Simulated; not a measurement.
C in space group Fd-3m (No. 227; C on 32e) at seven volumes, DFT-r²SCAN with PAW potentials, atoms relaxed at each in a fixed cubic cell. This is T-carbon, an open framework of linked C₄ tetrahedra, not diamond. One row is withheld.

| V (Å³/atom) | P (GPa) | gap on the k-mesh (eV) |
|---|---|---|
| 11.872 | 18.78 | 2.06 |
| 12.263 | 11.61 | 2.20 |
| 12.655 | 5.39 | 2.35 |
| 13.046 | 0.00 | 2.48 |
| 13.437 | ? | ? |
| 13.829 | -8.70 | 2.59 |
| 14.220 | -12.18 | 2.64 |

Question: Fit the shown pressures and predict the withheld one.

Answer: P = (3/2)B₀(x^(7/2) − x^(5/2))[1 + (3/4)(B′ − 4)(x − 1)] with x = (V₀/V)^(2/3). Least squares on the six rows gives V₀ = 13.047 Å³/atom, B₀ = 167 GPa, B′ = 3.78. At V = 13.437, x = 0.9806 and P = -4.65 GPa. The run itself gave -4.66 GPa.

Question: Do the same for the gap.

Answer: A parabola in y = ln(V/V₀) gives E_g = 2.46 + (3.1)y + (-13)y² eV; at y = 0.0295 that is 2.54 eV. The run gave 2.54 eV.

The start of the workflow was typed in or built on a structure type. Its sites differ from those of the usual phase in this space group: another stacking or structure type. The cell was relaxed with r²SCAN under the symmetry of its start; its stability against distortions is not shown here.

Potentials: the later of the program's two PAW sets.
